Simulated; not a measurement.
# Relaxation of HfCo3B2

Level of theory: DFT PBEsol, scalar-relativistic, plane waves, PAW. Settings: 420 eV cutoff, 12×12×12 k-mesh, Gaussian smearing of 0.10 eV, no spin polarisation.

What was changed: biaxial strain in the a-b plane, c and atoms relaxed: +4.0 %.

Spin–orbit coupling is left out, which can shift energies with elements as heavy as these.

Command:

```bash
dft run input.yaml --threads 1 --pin off --max-ram 2560MiB --backend cpu --events-out ev --progress --plain --runs-dir out
```

Input:

```yaml
crystal:
  lattice:
    - [4.9512232313, 0.0, 0.0]
    - [-2.4756116156, 4.2878850981, 0.0]
    - [0.0, 0.0, 2.9644391898]
  atoms:
    - { symbol: Hf, position: [0.0, 0.0, 0.0] }
    - { symbol: Co, position: [0.5, 0.0, 0.5] }
    - { symbol: Co, position: [0.5, 0.5, 0.5] }
    - { symbol: Co, position: [0.0, 0.5, 0.5] }
    - { symbol: B, position: [0.3333333333, 0.6666666667, 0.0] }
    - { symbol: B, position: [0.6666666667, 0.3333333333, 0.0] }
basis:
  ecutwfc: 420
kpoints:
  mp_grid: { grid: [12, 12, 12] }
hamiltonian:
  xc: pbesol
scf:
  occupations: { method: gaussian, width: 0.1 }
output:
  forces: true
  stress: true
  eigenvalues: true
relax:
  adjacent_minimum: "off"
  f_tol: 0.008
  max_steps: 40
  cell: { stress_tol: 0.015, fix: [a, b, gamma] }
```

F is the free energy. Steps run on the plane waves of an earlier cell, but the last one, and at times one on the way, on a freshly chosen basis, so a repeated geometry can differ a little in energy. The held parts of the cell keep their stress, so P needn't end at zero.

Steps:

```csv
step,F − F(1) (eV),largest force component (eV/Å),V (Å³/atom),P (GPa)
1,0.0000,0.000,10.489,-12.91
2,-0.0185,0.000,10.397,-10.91
3,-0.0294,0.000,10.257,-7.72
4,-0.0294,0.000,10.261,-7.81
5,-0.0281,0.000,10.261,-7.83
6,-0.0281,0.000,10.259,-7.79
7,-0.0281,0.000,10.259,-7.79
```

Relaxed structure:

```xyz
6
Lattice="4.9512 0.0000 0.0000 -2.4756 4.2879 0.0000 0.0000 0.0000 2.8994" Properties=species:S:1:pos:R:3 pbc="T T T"
Hf    0.0000    0.0000    0.0000
Co    2.4756    0.0000    1.4497
Co    1.2378    2.1439    1.4497
Co   -1.2378    2.1439    1.4497
B     0.0000    2.8586    0.0000
B     2.4756    1.4293    0.0000
```

The structure is hexagonal, space group P6/mmm (No. 191). Conventional cell: a = 4.951 Å, b = 4.951 Å, c = 2.899 Å, α = 90.00°, β = 90.00°, γ = 120.00°. Hf (site symmetry 6/mmm) has 6 B at 2.86 Å and 12 Co at 2.87 Å and 2 Hf at 2.90 Å as nearest neighbours. Around Co (site symmetry mmm) lie 4 B at 2.04 Å. Around B (site symmetry -6m2) lie 6 Co at 2.04 Å.

The run converged. The run took 3.4 min on 1 thread of Arm Neoverse V1 (shared host), peak memory 0.6 GiB.